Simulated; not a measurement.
Question: Mg (A15 (β-W type), Pm-3n) is relaxed with PBEsol (plane waves, PAW). What lattice parameters of the conventional cell result?

Answer: a = 5.690 Å.

The start of the workflow was typed in or built on a structure type; neither database checked (COD, Materials Project) lists it. It is not the phase usual at ambient conditions (space group No. 194). The cell was relaxed with PBEsol under the symmetry of its start; its stability against distortions is not shown here.

Potentials: the earlier of the program's two PAW sets. The files were generated under PBE; for other functionals the program regenerates the frozen cores, and for LDA and PBEsol the local potential too.
